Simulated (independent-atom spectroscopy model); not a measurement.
**X-ray reflectivity of Rh / Ti / TiSi₂ / Si**

Calculated: specular X-ray reflectivity by Parratt recursion with Névot-Croce roughness and Henke factors; no beam divergence or background; θ is the grazing angle of incidence, not 2θ. Photon energy 8047.8 eV; layers from the top.

```
layer  density (g/cm³)  thickness (nm)  roughness of its top (nm)
   Rh            11.44               3                       0.84
   Ti             4.27            1.93                       0.31
TiSi₂             3.81            2.22                       0.24
   Si             2.33       substrate                       0.23
```

(θ (°), log₁₀ R): (0.100, -0.02), (0.150, -0.03), (0.200, -0.05), (0.250, -0.17), (0.300, -0.29), (0.350, -0.43), (0.400, -0.58), (0.450, -0.75), (0.500, -0.92), (0.550, -1.10), (0.600, -1.28), (0.650, -1.44), (0.700, -1.58), (0.750, -1.71), (0.800, -1.84), (0.850, -1.95), (0.900, -2.08), (0.950, -2.21), (1.000, -2.35), (1.050, -2.52), (1.100, -2.70), (1.150, -2.91), (1.200, -3.15), (1.250, -3.41), (1.300, -3.70), (1.350, -4.01), (1.400, -4.31), (1.450, -4.57), (1.500, -4.74), (1.550, -4.80), (1.600, -4.80), (1.650, -4.75), (1.700, -4.66), (1.750, -4.57), (1.800, -4.48), (1.850, -4.40), (1.900, -4.35), (1.950, -4.32), (2.000, -4.31), (2.050, -4.32), (2.100, -4.35), (2.150, -4.40), (2.200, -4.46), (2.250, -4.54), (2.300, -4.63), (2.350, -4.74), (2.400, -4.86), (2.450, -4.99), (2.500, -5.12), (2.550, -5.26), (2.600, -5.39), (2.650, -5.49), (2.700, -5.56), (2.750, -5.60), (2.800, -5.60), (2.850, -5.58), (2.900, -5.56), (2.950, -5.54), (3.000, -5.53), (3.050, -5.54)

The reflectivity stays below one half from 0.35° on. Away from its ends the grid shows 2 minima deeper than 0.02 in log₁₀ R, and log₁₀ R is -5.5 at 3.05°.
